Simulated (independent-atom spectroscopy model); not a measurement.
**Sr₂LiNb₃O₁₀: microprobe k-ratios**

Material: Sr₂LiNb₃O₁₀, density 4.729 g/cm³ (from a DFT-relaxed cell). Simulated microprobe data: single-scattering Monte Carlo (8000 tracks, Dirac elastic cross sections, Joy-Luo stopping), k-ratios against notional pure-element standards, absorption on the way out, no fluorescence or Coster-Kronig feeding. H to Be give no line. Absorption of lines under 1 keV comes from tables that are poor there, so their k-ratios are uncertain by tens of per cent; lines near an edge of the matrix are ill-defined too.

Beam 25 keV at normal incidence, take-off angle 52.5°.

```
 line  mass share (%)  k-ratio  k / mass fraction  escaping fraction  mean depth (nm)
Sr Lα            28.2    0.245               0.87               0.62              890
Nb Lα            44.9    0.324               0.72               0.55              870
 O Kα            25.8   0.0443               0.17               0.07              950
```

Run: 1.0 s of CPU time on 1 thread of Intel(R) Xeon(R) Processor @ 2.60GHz (shared host), peak memory 0.87 GiB. The time includes the standards where they had not yet been cached.
